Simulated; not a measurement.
NbAs (CsCl type, Pm-3m), PBEsol (plane waves, PAW), all energies at zero smearing, with the estimated change up to a 700 eV cutoff added, with one set of potentials and settings (totals compare only within such a set). Cell of 2 atoms (1 Nb, 1 As): -9309.524 eV.

```
element             reference phase  E (eV/atom)
-------  --------------------------  -----------
Nb       Im-3m, 1 atoms in the cell   -4495.4840
As        R-3m, 2 atoms in the cell   -4813.0298
```

Formation energy per atom, worked out: (-9309.524 − 1×(-4495.4840) − 1×(-4813.0298))/2 = -0.505 eV/atom (-49 kJ per mol of atoms), at 0 K, without zero-point energy or fitted corrections.

The cell is a constructed one: a structure type filled with these elements; neither database checked (COD, Materials Project) lists it. COD files the formula under space group No. 109, so this cell is another polymorph or a model. Its standing as an ambient phase is unchecked. The PBEsol relaxation kept the symmetry of its start; of distortions, only those at the zone centre were tested. The run is not spin-polarised. The references are the lowest solids computed at this level, not always the standard phases.

Potentials: the earlier of the program's two PAW sets. The files were generated under PBE; for other functionals the program regenerates the frozen cores, and for LDA and PBEsol the local potential too.
